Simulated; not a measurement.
## How far is this K₄Br₃ from the hull?

Computed with DFT PBE, scalar-relativistic, plane waves, PAW. All cells share a 420 eV cutoff and Γ-centred k meshes spaced at most about 0.3 Å⁻¹ (about 0.25 or finer for metals, 2π included). No spin polarisation.

The zero of energy is the elements' standard structures at the same level; no fitted shifts are applied. The references include crystalline Br.

These are static total energies at zero pressure. In K4Br3 Cmmm an odd number of electrons in the primitive cell allows no gap without spin; a larger cell or a magnetic state could open one. A magnetic state wasn't ruled out in cells without spin, among them K4Br3 Cmmm. The reference form of Br is held partly by dispersion forces, which this level lacks.

The competitors are the elements and 2 reference phases of this chemical system (from databases or known types: KBr, KBr3), relaxed at the same level; other known phases may be missing.

The candidate was reached from: random cell.

```cif
data_structure
_symmetry_space_group_name_H-M 'P 1'
_symmetry_Int_Tables_number 1
_cell_length_a 9.3599
_cell_length_b 9.3599
_cell_length_c 8.6724
_cell_angle_alpha 90.000
_cell_angle_beta 90.000
_cell_angle_gamma 145.577
_cell_volume 429.49
loop_
_atom_site_label
_atom_site_type_symbol
_atom_site_fract_x
_atom_site_fract_y
_atom_site_fract_z
_atom_site_occupancy
K1 K 0.84890 0.15110 0.20325 1
K2 K 0.15110 0.84890 0.20325 1
K3 K 0.84890 0.15110 0.79675 1
K4 K 0.15110 0.84890 0.79675 1
Br1 Br 0.00000 0.00000 0.00000 1
Br2 Br 0.32114 0.67886 0.00000 1
Br3 Br 0.67886 0.32114 0.00000 1
```

Question: Into what would it decompose?

Answer: Its formation energy is -1.280 eV/atom. The lowest competing mixture at this composition is this:

```csv
phase,space group,source,share of atoms,ΔE_f (eV/atom)
K,-,element,0.1429,-0.0013
KBr,Fm-3m (No. 225),COD,0.8571,-1.769
```

The lowest database cell of K (-0.0013) lies slightly below the reference, hence the non-zero entry.

The mixture lies at -1.516 eV/atom, and the candidate lies 0.24 eV/atom above it. The candidate matches no cell in the subsets of the Crystallography Open Database and the Materials Project at hand. The margin is far too high for a likely synthesis.
